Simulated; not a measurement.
## Formation energy of GdThN2

The computed numbers are results of LDA, scalar-relativistic (collinear spin) in a plane-wave PAW code at 420 eV, 10×10×10 k-mesh, Gaussian smearing of 0.05 eV; PAW files: the program's generated set soft_2.

The chain of runs began from a structure of the Materials Project database, expanded in volume; all values here are this work's own. Such entries can be computed or ordered models and not known phases.

Symmetry: R-3m, No. 166, trigonal system. Conventional cell: a = 3.544 Å, b = 3.544 Å, c = 17.260 Å, α = 90.00°, β = 90.00°, γ = 120.00°. Gd (site symmetry -3m) is surrounded by 6 N at 2.50 Å. Around N (site symmetry 3m) lie 3 Gd at 2.50 Å and 3 Th at 2.51 Å. Around Th (site symmetry -3m) lie 6 N at 2.51 Å. (Neighbours are counted to 15 % beyond the shortest distance.)

The elements were computed in their standard states (gases as isolated molecules) with the same datasets, cutoff and functional (metals past bismuth relaxed, though not below 94.5 % of their measured volumes, the rest of the way estimated from pressure and bulk modulus). The compound's run is ferromagnetic, with site spin moments Gd 6.82 μB. Absolute energies hang on the potentials; compare differences alone.

Energy of the relaxed cell (4 atoms, smearing extrapolated to zero): -22753.896 eV. Elements, in eV/atom: Gd -9126.856, N -373.576, Th -12872.385.

What is the formation energy?

[-22753.896 − (1 × -9126.856 + 2 × -373.576 + 1 × -12872.385)] / 4 = -1.88 eV/atom, or -181 kJ per mole of atoms.

The value is for 0 K, without zero-point energy and without any correction for the binding of gas molecules. The functional's error in the binding of N₂ enters directly. A negative value shows stability against the elements alone, not against other compounds or structures.

Without a U the 4f levels of Gd lie too near the Fermi level, so their share of the states there, and what hangs on it, is overstated. Scalar-relativistic only: spin–orbit splittings of the heavy atoms' levels are missing. The run wasn't fully tested for a lower electronic state. Site moments are of spin, integrated over atomic spheres. Only parallel moments were tried, so the real magnetic order may be another.

Run time: the run behind this (4 atoms in its input, 2 SCF iterations) took 49 s of wall time on 4 threads of Arm Neoverse N1. Launch command: `dft run input.yaml --threads 4 --pin off --max-ram 4096MiB --backend cpu --events-out ev --progress --plain --runs-dir out`. The host was shared, so the time is rough. The program was a development build.
